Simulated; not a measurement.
Formation energies at 0 K from DFT-r²SCAN with PAW potentials, against the elements in the same set-up, with no fitted corrections:

```
phase                            ΔH_f (eV/atom)
-------------------------------  --------------
TiC2, P-3m1 (Ti on 1a, C on 2d)           0.435
TiC, rock salt                           -0.977
```

Question: Is Ti2C, Fd-3m (Ti on 32e, C on 16d) stable against these phases and the elements? Estimate its formation energy too.

Answer: Its ΔH_f is -0.745 eV/atom. The lowest competing mixture is 0.67 TiC + 0.33 Ti (fractions of atoms) at -0.652 eV/atom, so it lies 94 meV/atom below it and is stable within this set. The full set behind this holds at least three quarters of the ordered compounds of these elements in the selection from the Crystallography Open Database that was checked; others could change the result.

Typed or built starts, not in the databases checked: TiC2, P-3m1 (Ti on 1a, C on 2d). Standing as an ambient phase not checked: Ti2C, Fd-3m (Ti on 32e, C on 16d). All cells were relaxed under the symmetry of their starts (and spin orders); stability against distortions was not tested throughout. Named crystals with no word on spin ran without spin polarisation.

Potentials: the earlier of the program's two PAW sets. The files were generated under PBE; for other functionals the program regenerates the frozen cores, and for LDA and PBEsol the local potential too.

Formation energies count from the lowest solids of the elements computed at the same level, not from gases: graphite for C and, for Ti, the ω phase (P6/mmm) rather than the hcp phase found at ambient conditions.
